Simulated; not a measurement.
Input:

LiF:
```yaml
crystal:
  lattice:
    - [0.00000, 1.99512, 1.99512]
    - [1.99512, 0.00000, 1.99512]
    - [1.99512, 1.99512, 0.00000]
  atoms:
    - { symbol: Li, position: [0.00000, 0.00000, 0.00000] }
    - { symbol: F, position: [0.50000, 0.50000, 0.50000] }
```

This is the r²SCAN-relaxed structure.

Q: All from r²SCAN (plane waves, PAW), unless another level is named. Estimate the electronic dielectric constant ε∞ (DFPT).

A: 1.99.

Q: Give the Bader charges.

A: Li +0.91, F -0.91 e.

Q: Next, the Born charges (a third of the trace)?

A: Li +1.04, F -1.04 e.

Q: Predict the static dielectric constant ε0 (ions relaxed, cell fixed).

A: 8.52.

Space group Fm-3m (rock salt). The r²SCAN relaxation kept the symmetry of its start; phonons on a q-mesh show no instability.

Potentials: the later of the program's two PAW sets.
